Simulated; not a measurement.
Ε∞ from LDA minus that from PBEsol (% of the latter), each on its own relaxed cell (plane waves, PAW; no spin–orbit coupling, no Hubbard U), by class (classes overlap):

```csv
class,phases,mean,median,mean absolute,10th percentile,90th percentile,share above zero (%)
oxides of main-group metals,14,-1,-2,2,-3,1,36
transition-metal oxides,17,1,0,1,0,1,71
halides,26,4,4,4,1,6,100
"sulfides, selenides and tellurides",15,3,2,3,1,5,100
nitrides,14,-1,-2,2,-3,1,21
crystals with elements from indium on,26,2,1,2,0,6,81
all crystals,101,2,1,3,-2,6,70
```

Some cases that may be named, with their rank among the 101 from the lowest: AlGa3N4, Pm (Pearson symbol mP8) -3 % (rank 5); MgZn2O3, P-3m1 (Mg on 1a, Zn on 2d, O on 2d, O on 1b) -3 % (rank 6); Mg2SeS, P-4m2 (Mg on 2g, Se on 1b, S on 1d) 1 % (rank 52); Zn2SeS, R3m (Zn on 3a, Zn on 3a, Se on 3a, S on 3a) 1 % (rank 53); Ag2S, Cmcm (Ag on 4c, Ag on 4b, S on 4c) 13 % (rank 100); FeSi, P2_13 (Fe on 4a, Si on 4a) 17 % (rank 101). FeSi has a very narrow gap, so its ε∞ is sensitive to the k-mesh as well as to the functional.

The phases are those computed here (of each formula those with measured values and the lowest at some level), not a balanced benchmark, and neither functional is the truth. Pairs that end in unlike spin orders or unlike minima (c/a over 6 % apart, 30 % for weakly bound crystals), magnets with 4f shells, solids of gases and phases set aside for tests are left out.

1 hold 4f electrons in the valence, where a lower state may exist. 1 are weakly bound layers, chains or molecules.

Standing as an ambient phase not checked: AlGa3N4, Pm (Pearson symbol mP8); MgZn2O3, P-3m1 (Mg on 1a, Zn on 2d, O on 2d, O on 1b); Mg2SeS, P-4m2 (Mg on 2g, Se on 1b, S on 1d); Zn2SeS, R3m (Zn on 3a, Zn on 3a, Se on 3a, S on 3a); Ag2S, Cmcm (Ag on 4c, Ag on 4b, S on 4c). Began spin-polarised and lost the moments: FeSi, P2_13 (Fe on 4a, Si on 4a) with PBEsol. Perhaps ordered models of mixed-site phases: Mg2SeS, P-4m2; Zn2SeS, R3m; AlGa3N4, Pm (Pearson symbol mP8); MgZn2O3, P-3m1 (Mg on 1a, Zn on 2d, O on 2d, O on 1b). All cells were relaxed under the symmetry of their starts (and spin orders); stability against distortions was not tested throughout. Named crystals with no word on spin ran without spin polarisation. Spin–orbit coupling is left out wherever it is not named.

Potentials: the later of the program's two PAW sets.

The program is a plane-wave DFT code.
